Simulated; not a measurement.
Question: Li (9R (Sm type), R-3m) is relaxed with plane-wave PAW PBE. What lattice parameters of the conventional cell result?

Answer: a = 3.057 Å, c = 22.506 Å.

Question: Give the free coordinates with the occupied sites.

Answer: In one choice of origin and axes:

| atom | site | symmetry | x | y | z |
|---|---|---|---|---|---|
| Li | 6c | 3m | 0.0000 | 0.0000 | 0.2222 |
| Li | 3a | -3m | 0.0000 | 0.0000 | 0.0000 |

The first step of the workflow began from a Materials Project structure, measured or hypothetical; the Crystallography Open Database files this formula in space group No. 166, but the cells were not matched. It is not the phase usual at ambient conditions (space group No. 229). The cell was relaxed with PBE under the symmetry of its start; whether a distortion lowers the energy is not shown. Axis ratios of metals converge slowly with the k-mesh, so a and c are less sure than the volume.

Potentials: the later of the program's two PAW sets.
